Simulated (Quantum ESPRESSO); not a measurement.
pw.x input (Quantum ESPRESSO 7.5; PBE, PseudoDojo stringent norm-conserving files, scalar-relativistic):

```
&CONTROL
  calculation = 'scf'
  pseudo_dir = './pseudo'
  outdir = './out'
  tprnfor = .true.
  tstress = .true.
/
&SYSTEM
  ibrav = 0
  nat = 4
  ntyp = 3
  ecutwfc = 120.0
  ecutrho = 480.0
  occupations = 'smearing'
  smearing = 'fd'
  degauss = 0.002
  nbnd = 52
/
&ELECTRONS
  conv_thr = 4e-10
/
ATOMIC_SPECIES
Se 78.9710 Se.upf
Cd 112.4140 Cd.upf
Te 127.6000 Te.upf
CELL_PARAMETERS angstrom
  4.453446866000   0.000000000000   0.000000000000
  0.000000000000   4.453446866000   0.000000000000
  0.000000000000   0.000000000000   6.262726542000
ATOMIC_POSITIONS crystal
Se   0.500000000000   0.500000000000   0.000000000000
Cd   0.500000000000   0.000000000000   0.767406028000
Cd   0.000000000000   0.500000000000   0.232593972000
Te   0.000000000000   0.000000000000   0.500000000000
K_POINTS automatic
6 6 4 0 0 0
```

End of the output:

```

[...]
     the Fermi energy is     8.5201 ev
!    total energy              =   -1938.34322992 Ry
     estimated scf accuracy    <          3.0E-10 Ry
     smearing contrib. (-TS)   =      -0.00000006 Ry
     internal energy E=F+TS    =   -1938.34322985 Ry
     The total energy is F=E-TS. E is the sum of the following terms:
     one-electron contribution =   -1593.03848321 Ry
     hartree contribution      =     763.39496737 Ry
     xc contribution           =    -226.78929023 Ry
     ewald contribution        =    -881.91042379 Ry
     convergence has been achieved in   9 iterations
     Forces acting on atoms (cartesian axes, Ry/au):
     atom    1 type  1   force =     0.00000000    0.00000000    0.00000000
     atom    2 type  2   force =     0.00000000    0.00000000    0.00063752
     atom    3 type  2   force =     0.00000000    0.00000000   -0.00063752
     atom    4 type  3   force =     0.00000000    0.00000000    0.00000000
     Total force =     0.000902     Total SCF correction =     0.000128
     SCF correction compared to forces is large: reduce conv_thr to get better values
     Computing stress (Cartesian axis) and pressure
          total   stress  (Ry/bohr**3)                   (kbar)     P=       25.60
   0.00017395   0.00000000   0.00000000           25.59        0.00        0.00
   0.00000000   0.00017395   0.00000000            0.00       25.59        0.00
   0.00000000   0.00000000   0.00017412            0.00        0.00       25.61
```
In a gapped system the printed Fermi energy is only some level inside the gap.

Spin-orbit coupling is not included.

Geometry relaxed with PBEsol.
